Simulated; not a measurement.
Starting cell, NbAs (NbAs type, space group I4_1md):

```
CELL_PARAMETERS angstrom
     -1.71967     1.71967     5.79648
      1.71967    -1.71967     5.79648
      1.71967     1.71967    -5.79648
ATOMIC_POSITIONS crystal
  Nb 0.99874 0.99874 0.00000
  Nb 0.74874 0.24874 0.50000
  As 0.41726 0.41726 0.00000
  As 0.16726 0.66726 0.50000
```

In each cell atom 3 (As, nearest neighbour Nb at 2.603 Å; its periodic images, 3.4 Å or more away, move with it) moves by s·(0.000, 0.000, 1.000) (along Cartesian z), the rest being held.

Level of theory: PBEsol (plane waves to 420 eV, PAW, scalar-relativistic). k mesh 15×15×15 (Γ-centred), Fermi-Dirac smearing 0.05 eV. Energies are smeared free energies. Stress and pressure are positive under compression. With partly filled bands, energies and forces of such displacements shift with the k mesh and the smearing. At this level the bands of NbAs touch or barely overlap. NbAs is run without spin polarisation. NbAs was relaxed with its symmetry unable to fall. Relaxed NbAs has the space group of a phase filed in the COD or a table of measured cells, and wasn't matched to it further. ΔE is measured from the undisplaced structure.

Q: Estimate the ΔE (meV/cell) and P (GPa) for s (Å) = -0.520, -0.312, -0.104, 0.104, 0.416, 0.520.

A: 
```json
[
 {"s (Å)": "-0.520", "ΔE (meV/cell)": "2317", "P (GPa)": "12.1"},
 {"s (Å)": "-0.312", "ΔE (meV/cell)": "773", "P (GPa)": "4.2"},
 {"s (Å)": "-0.104", "ΔE (meV/cell)": "79", "P (GPa)": "0.5"},
 {"s (Å)": "0.104", "ΔE (meV/cell)": "72", "P (GPa)": "0.2"},
 {"s (Å)": "0.416", "ΔE (meV/cell)": "974", "P (GPa)": "3.7"},
 {"s (Å)": "0.520", "ΔE (meV/cell)": "1425", "P (GPa)": "5.5"}
]
```

(For displaced atoms, the force is minus the slope of the energy, and its curvature is a force constant, which sets phonon frequencies.)
